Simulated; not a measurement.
Zr$_{2}$NS$_{2}$:
```xyz
5
Lattice="3.4358 0.0000 0.0000 -1.7179 2.9755 0.0000 0.0000 0.0000 38.0000" Properties=species:S:1:pos:R:3 pbc="T T F"
S      0.0000     1.9837    16.1545
Zr     1.7179     0.9918    17.7082
N      0.0000     0.0000    19.0000
Zr     0.0000     1.9837    20.2918
S      1.7179     0.9918    21.8455
```
The layer is periodic in x and y and isolated along z.

In-plane strain on the r²SCAN+D4-relaxed layer, atoms relaxed; r²SCAN+D4 in a plane-wave PAW code. Strained cells keep their symmetry and size, so buckling under compression is not allowed; words on stability below refer to the unstrained layer.

| strain x / y (%) | ΔE (meV/atom) | tension xx (N/m) | tension yy (N/m) | thickness (Å) | work function (eV) |
|---|---|---|---|---|---|
| -2 / -2 | ? | ? | ? | ? | ? |
| -1 / 0 | ? | ? | ? | ? | ? |
| 0 / 0 | 0.0 | 0.00 | 0.00 | 5.69 | 5.85 |
| 1 / 0 | 1.2 | 1.87 | 0.50 | 5.67 | 5.85 |
| 2 / 2 | 12.0 | 4.50 | 4.50 | 5.61 | 5.84 |
| 4 / 4 | 45.8 | 8.23 | 8.23 | 5.52 | 5.81 |

**Question.** What belongs in the gaps?

**Answer.** 
- -1 / 0, ΔE (meV/atom): 1.3
- -1 / 0, tension xx (N/m): -2.01
- -1 / 0, tension yy (N/m): -0.52
- -1 / 0, thickness (Å): 5.71
- -1 / 0, work function (eV): 5.85
- -2 / -2, ΔE (meV/atom): 13.1
- -2 / -2, tension xx (N/m): -5.35
- -2 / -2, tension yy (N/m): -5.35
- -2 / -2, thickness (Å): 5.77
- -2 / -2, work function (eV): 5.86

Space group P-3m1 (M2XT2 MXene (fcc sites)-type). The layer was typed in or built on a layer type; whether it exists free-standing was not checked. The r²SCAN+D4 relaxation kept the symmetry of its start; whether a distortion lowers the energy is not shown. The workflow began spin-polarised and lost its moments. Scalar-relativistic: spin–orbit coupling is off unless named, which matters more the heavier the elements.

Potentials: the later of the program's two PAW sets.
